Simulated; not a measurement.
SiC in space group P6_222 (No. 180; Si on 3d, C on 3c) at seven volumes, plane-wave PAW HSE06, shape and atoms relaxed at each. One row is withheld.

```json
[
 {"V (Å³/atom)": "8.625", "P (GPa)": "27.41", "gap on the k-mesh (eV)": "1.47"},
 {"V (Å³/atom)": "8.910", "P (GPa)": "?", "gap on the k-mesh (eV)": "?"},
 {"V (Å³/atom)": "9.194", "P (GPa)": "7.84", "gap on the k-mesh (eV)": "1.59"},
 {"V (Å³/atom)": "9.478", "P (GPa)": "-0.02", "gap on the k-mesh (eV)": "1.63"},
 {"V (Å³/atom)": "9.763", "P (GPa)": "-6.81", "gap on the k-mesh (eV)": "1.67"},
 {"V (Å³/atom)": "10.047", "P (GPa)": "-12.67", "gap on the k-mesh (eV)": "1.70"},
 {"V (Å³/atom)": "10.331", "P (GPa)": "-17.73", "gap on the k-mesh (eV)": "1.73"}
]
```

Q: Fit the shown pressures and predict the withheld one.

A: Third-order Birch–Murnaghan: P = (3/2)B₀(x^(7/2) − x^(5/2))[1 + (3/4)(B′ − 4)(x − 1)] with x = (V₀/V)^(2/3). Least squares on the six rows gives V₀ = 9.478 Å³/atom, B₀ = 242.8 GPa, B′ = 3.83. At V = 8.910, x = 1.0421 and P = 16.89 GPa. The run itself gave 16.92 GPa.

Q: Do the same for the gap.

A: A parabola in y = ln(V/V₀) gives E_g = 1.63 + (1.4)y + (-3)y² eV; at y = -0.0618 that is 1.53 eV. The run gave 1.53 eV.

The cell is a constructed one: a structure type filled with these elements; neither database checked (COD, Materials Project) lists it. It is not the phase usual at ambient conditions (space group No. 186, 216). The cell was relaxed with HSE06 under the symmetry of its start; whether a distortion lowers the energy is not shown.

Potentials: the later of the program's two PAW sets.
